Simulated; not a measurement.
## RaH2 in the AlB2-type structure

The computed numbers are results of PBEsol, scalar-relativistic (no spin polarisation) in a plane-wave PAW code at 600 eV, Γ-centred 8×8×8 mesh, 0.05 eV Gaussian smearing; PAW files: the program's generated set soft_2.

```
Ra H
1.0
     4.36496    0.00000    0.00000
    -2.18248    3.78016    0.00000
     0.00000    0.00000    3.63272
Ra H
1 2
Direct
  0.00000 0.00000 0.00000
  0.33333 0.66667 0.50000
  0.66667 0.33333 0.50000
```

This is a trial structure made by placing the elements on a prototype's sites, so it needn't be the stable form.

At this volume the pressure is -5.4 GPa, so the search was stopped short, and this level's equilibrium lies at a smaller volume.

The cell has space group P6/mmm (read at 0.01 Å). In it the stress is -5.42, -5.42, -5.38, 0.00, 0.00, 0.00 GPa and the largest force component 0.000 eV/Å. Each change below starts from this cell, without further relaxation. Stress is in GPa, positive in compression, in the order xx, yy, zz, yz, xz, xy; energies are counted from the cell above and are free energies with the smearing's entropy, which match forces and stress in a metal.

Problem. What stress follows from an engineering strain of 3 % in zz, atoms carried along?

Solution. -5.07, -5.07, -7.29, 0.00, 0.00, 0.00 GPa; the energy changes by 72.0 meV per cell. The gap on the mesh goes from 0.03 eV (close to the smearing width) to zero (metallic).
The change of the stress over the strain gives a clamped-atom stiffness of about 64 GPa for this component, a secant value that lies under the elastic constant in tension and over it in compression, by several per cent for each per cent of strain.
In a harmonic crystal the energy would rise by V(½Cε² − σ₀ε), with σ₀ the stress of the unstrained cell, = 71.1 meV, which matches.

1 move too small to change the energy by 0.15 meV is left out.

These numbers lack spin–orbit coupling.

Time and hardware: of two timed runs behind this (PBEsol single point; inputs of 3 atoms), the shorter needed 1.7 s of wall time and the longer 4.9 s, on 4 threads (processor not recorded). The program was a development build.
